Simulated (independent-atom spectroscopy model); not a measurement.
## Photoelectron survey of RbScS₂

Material: RbScS₂, density 3.368 g/cm³ (from a cell in the Crystallography Open Database). Peak areas are calculated for a homogeneous solid (computed cross sections, dipole angular factors, TPP-2M paths, tabulated binding energies of the elements, no chemical shifts). The TPP-2M gap parameter is set to 0, which shortens the paths if the solid is an insulator. Listed are full shells bound by more than 14 eV, with kinetic energy above 150 eV and area above 1 % of the strongest (a doublet is listed only if both partners pass the cuts on binding and kinetic energy, and then whole if its stronger partner passes 1 %); Auger lines and the 2s levels of N, O and F are left out, and shallow levels are bands in real solids.

Conditions: photon energy 1486.7 eV, 60° between source and analyser.

| binding energy (eV) | assignment | relative intensity |
| --- | --- | --- |
| 15.3 | Rb 4p3/2 | 11.6 |
| 16.3 | Rb 4p1/2 | 6.1 |
| 28.3 | Sc 3p | 17.8 |
| 30.5 | Rb 4s | 7.2 |
| 51.1 | Sc 3s | 11.6 |
| 112.0 | Rb 3d5/2 | 64.8 |
| 113.0 | Rb 3d3/2 | 44.6 |
| 162.5 | S 2p3/2 | 55.7 |
| 163.6 | S 2p1/2 | 28.5 |
| 230.9 | S 2s | 73.7 |
| 239.1 | Rb 3p3/2 | 100.0 |
| 248.7 | Rb 3p1/2 | 51.4 |
| 326.7 | Rb 3s | 43.0 |
| 398.7 | Sc 2p3/2 | 90.9 |
| 403.6 | Sc 2p1/2 | 46.7 |
| 498.0 | Sc 2s | 62.4 |
